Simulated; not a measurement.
Simulated powder pattern, Cu Kα, λ = 1.54184 Å (kinematic, ideal powder, no thermal factors, no anomalous dispersion; the 30 strongest lines at most, above 1 %, up to 2θ = 90°):

```json
[
 {"2θ (°)": "39.35", "d (Å)": "2.290", "I/Imax (%)": "66"},
 {"2θ (°)": "43.30", "d (Å)": "2.089", "I/Imax (%)": "100"},
 {"2θ (°)": "56.87", "d (Å)": "1.619", "I/Imax (%)": "22"},
 {"2θ (°)": "68.63", "d (Å)": "1.367", "I/Imax (%)": "6.0"},
 {"2θ (°)": "74.08", "d (Å)": "1.280", "I/Imax (%)": "39"},
 {"2θ (°)": "82.09", "d (Å)": "1.174", "I/Imax (%)": "15"},
 {"2θ (°)": "84.65", "d (Å)": "1.145", "I/Imax (%)": "6.9"}
]
```

The pattern belongs to a structure relaxed with DFT-PBE with PAW potentials.

Task: Which compound is it?
A) SiO2, P4_12_12 (Si on 4a, O on 8b)
B) Ru, body-centred tetragonal
C) NbRu, rock salt
D) SiRu, P2_13 (Si on 4a, Ru on 4a)

Result: B, Ru, body-centred tetragonal

Task: Give the lattice parameters.

Result: a = 3.238 Å, c = 2.735 Å.

Space group I4/mmm (body-centred tetragonal). The start of the workflow was typed in or built on a structure type; neither database checked (COD, Materials Project) lists it. It is not the phase usual at ambient conditions (space group No. 194). The PBE relaxation kept the symmetry of its start; whether a distortion lowers the energy is not shown. Spin order of the final state: ferromagnetic, chosen from 2 collinear starts compared on coarse meshes (ties went to the first, and starts can fall back to one state), not a proven ground state. Axis ratios of metals converge slowly with the k-mesh, so a and c are less sure than the volume.

Potentials: the earlier of the program's two PAW sets.
